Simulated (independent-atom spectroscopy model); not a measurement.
## Data sheet for V from an independent-atom model

Density 6.11 g/cm³ (nominal value); formula mass 50.9 g/mol; mass fractions V 100.0 %.

**Photon attenuation.** Mixture-rule values, computed from tabulated elemental coefficients (Elam et al. 2002): photoabsorption, coherent and incoherent scattering.

```csv
hν (keV),μ/ρ (cm²/g),half-value layer (mm),photo (%),coherent (%),incoherent (%)
2.82,441.5,0.00257,99.4,0.6,0.0
3.11,339.3,0.00334,99.2,0.8,0.0
5,92.91,0.0122,97.9,2.1,0.1
8.048,218.1,0.00520,99.4,0.6,0.0
20,17.68,0.0642,97.0,2.4,0.7
40,2.472,0.459,88.8,5.8,5.3
50,1.348,0.842,82.7,7.4,9.9
54.9,1.056,1.07,79.3,8.1,12.6
100,0.2877,3.94,45.5,10.4,44.0
356,0.09483,12.0,2.9,2.8,94.3
```

**Electron mean free paths.** Computed with TPP-2M (inelastic) and free-atom Dirac partial waves (elastic, transport); the effective attenuation length for overlayers is L = λ(1 − 0.738 ω) with albedo ω = λ/(λ + λ_tr). The TPP-2M gap parameter is set to 0, which shortens the paths if the solid is an insulator. Both formulas are extrapolated above 2 keV.

TPP-2M valence count per formula unit: 5; free-electron plasmon energy 22.3 eV.

| energy (eV) | inelastic λ (nm) | elastic (nm) | transport (nm) | albedo | attenuation length (nm) |
| --- | --- | --- | --- | --- | --- |
| 200 | 0.644 | 0.286 | 0.783 | 0.452 | 0.430 |
| 1000 | 1.87 | 0.695 | 5.33 | 0.260 | 1.51 |
| 1080 | 1.98 | 0.728 | 5.95 | 0.250 | 1.62 |
| 3000 | 4.44 | 1.40 | 26.8 | 0.142 | 3.98 |
| 5000 | 6.76 | 2.00 | 60.0 | 0.101 | 6.25 |
| 8000 | 10.0 | 2.87 | 130 | 0.072 | 9.48 |
| 9750 | 11.8 | 3.34 | 180 | 0.062 | 11.3 |
| 10000 | 12.1 | 3.40 | 187 | 0.061 | 11.6 |

**Photoelectron survey.** Simulated survey. Each area is atoms × Dirac-Hartree-Slater cross section × dipole angular factor (unpolarised light) × TPP-2M mean free path, with flat transmission and tabulated elemental binding energies, so there are no chemical shifts. The TPP-2M gap parameter is set to 0, which shortens the paths if the solid is an insulator. Listed are full shells bound by more than 14 eV, with kinetic energy above 150 eV and area above 1 % of the strongest (a doublet is listed only if both partners pass the cuts on binding and kinetic energy, and then whole if its stronger partner passes 1 %); Auger lines and the 2s levels of N, O and F are left out, and shallow levels are bands in real solids.

Conditions: photon energy 1486.7 eV, 45° between source and analyser.

| binding energy (eV) | assignment | relative intensity |
| --- | --- | --- |
| 37.2 | V 3p | 21.6 |
| 66.3 | V 3s | 10.5 |
| 512.1 | V 2p3/2 | 100.0 |
| 519.8 | V 2p1/2 | 51.5 |
| 626.7 | V 2s | 48.4 |
